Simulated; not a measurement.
CoO (nearly rock salt, space group No. 166) at seven volumes, plane-wave PAW r²SCAN, shape and atoms relaxed at each. One row is withheld.

```csv
V (Å³/atom),P (GPa),gap on the k-mesh (eV)
8.607,?,?
8.891,14.04,0.72
9.175,6.46,0.80
9.459,0.00,0.87
9.742,-5.51,0.94
10.026,-10.21,1.00
10.310,-14.21,1.06
```

### Question
Fit the shown pressures and predict the withheld one.

### Answer
P = (3/2)B₀(x^(7/2) − x^(5/2))[1 + (3/4)(B′ − 4)(x − 1)] with x = (V₀/V)^(2/3). Least squares on the six rows gives V₀ = 9.459 Å³/atom, B₀ = 199 GPa, B′ = 4.31. At V = 8.607, x = 1.0649 and P = 23.03 GPa. The run itself gave 22.94 GPa.

### Question
Do the same for the gap.

### Answer
A parabola in y = ln(V/V₀) gives E_g = 0.87 + (2.3)y + (-2)y² eV; at y = -0.0944 that is 0.64 eV. The run gave 0.63 eV.

Space group R-3m (nearly rock salt). The cell lies within 0.08 Å of space group Fm-3m (rock salt), so the lower symmetry may be a remainder of the relaxation or due to the spin order. The r²SCAN relaxation kept the symmetry of its start, as lowered by the spin order. The final state is antiferromagnetic, chosen from 4 collinear starts compared on coarse meshes (ties went to the first, and starts can fall back to one state), not a proven ground state. Textbook magnetic order: antiferromagnetic. Other orbital occupations within this spin state were not tried. No Hubbard U is applied.

Potentials: the later of the program's two PAW sets.
